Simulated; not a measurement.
Question: NbB2 in space group P6/mmm (No. 191; Nb on 1a, B on 2d) is relaxed with the unnamed program at the LDA level (PAW). What lattice parameters of the conventional cell result?

Answer: a = 3.073 Å, c = 3.279 Å.

Question: Is it a metal or does it have a gap at this level?

Answer: No gap at this level.

The first step of the workflow began from a Materials Project structure, measured or hypothetical; the Crystallography Open Database files this formula in space group No. 191, but the cells were not matched. Its standing as an ambient phase is unchecked. The cell was relaxed with LDA under the symmetry of its start; its stability against distortions is not shown here. The run is not spin-polarised. Spin–orbit coupling is left out wherever it is not named.

Potentials: the later of the program's two PAW sets.
